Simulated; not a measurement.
Crystals of one structure type (Cu3Au type) and one family of elements, relaxed and computed with PBEsol in a plane-wave PAW code.

```tsv
crystal	K_Hill (GPa)	G_Hill (GPa)
La3In	43.6	23.0
YTl3	57.0	21.3
ScGa3	82.4	42.7
ScAl3	91.9	?
```

Q: Fit a straight line to ln G against ln K and predict the withheld value.

A: Least squares on the 3 shown rows: ln G = 1.03 × ln K + (-0.883), with a scatter of 16 %. For ScAl3 this gives 43.5. The run itself gave 75.4, outside the scatter: the line misses something about this case.

Standing as an ambient phase not checked: La3In, Cu3Au type; YTl3, Cu3Au type; ScGa3, Cu3Au type. All cells were relaxed under the symmetry of their starts (and spin orders); stability against distortions was not tested throughout. Rows with no word on spin ran without spin polarisation. Spin–orbit coupling is left out wherever it is not named.

Potentials: the later of the program's two PAW sets.
